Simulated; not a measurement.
Consider the following.

TiGe2:
```
CELL_PARAMETERS angstrom
      0.00000     4.33372     4.40725
      2.53837     0.00000     4.40725
      2.53837     4.33372     0.00000
ATOMIC_POSITIONS crystal
  Ti 0.75000 0.75000 0.75000
  Ti 0.50000 0.50000 0.50000
  Ge 0.08043 0.41957 0.08043
  Ge 0.41957 0.08043 0.41957
  Ge 0.16957 0.83043 0.16957
  Ge 0.83043 0.16957 0.83043
```

This is the PBE-relaxed structure.

### Question
All from DFT-PBE with PAW potentials, unless another level is named. Estimate the electronic character.

### Answer
metallic (no gap).

### Question
What about the formation energy from the elements (no fitted shifts)?

### Answer
-0.42 eV/atom.

### Question
What about the density of states at the Fermi level?

### Answer
0.36 states/eV per atom (mean over ±0.08 eV).

Space group Fddd. The workflow started from a Materials Project entry (that database holds measured and hypothetical structures alike); the Crystallography Open Database files this formula in space group No. 70, but the cells were not matched. Its standing as an ambient phase is unchecked. The cell was relaxed with PBE under the symmetry of its start; its stability against distortions is not shown here. No spin polarisation was allowed. The references are the lowest solids computed at this level, not always the standard phases. Spin–orbit coupling is left out wherever it is not named.

Potentials: the later of the program's two PAW sets.
